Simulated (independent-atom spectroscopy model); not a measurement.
Calculated: angle-resolved photoelectron peak ratio of a uniform film on a substrate, with effective attenuation lengths from TPP-2M inelastic mean free paths (nominal band gaps) corrected for elastic scattering by the single-scattering albedo, Dirac-Hartree-Slater cross sections, magic-angle geometry in the dipole approximation. Angles are from the surface normal. Film Al (2.57 g/cm³) on Si (2.33 g/cm³), photon energy 1486.7 eV, peaks Al 2s (film) and Si 2s (substrate).

Attenuation lengths: 2.81 nm for the film peak in the film, 2.75 nm for the substrate peak in the film and 2.75 nm in the substrate.

**Question.** The model is R = R∞·[1 − exp(−d/(L_f cos θ))]/exp(−d/(L_s cos θ)), with L_f and L_s the lengths of the film and substrate peaks in the film, and R∞ = 0.9267 the ratio of the two bulk signals. How thick is the film?

```
emission angle (°)  film/substrate ratio
                 0                  23.4
                10                  24.7
                20                  29.1
                30                  39.4
                40                  65.2
                45                  93.5
                50                   149
                55                   276
```

**Answer.** d = 9.0 nm. At normal emission 1 − exp(−d/L_f) = 0.959 and exp(−d/L_s) = 0.0380, which gives R ≈ 23.4.
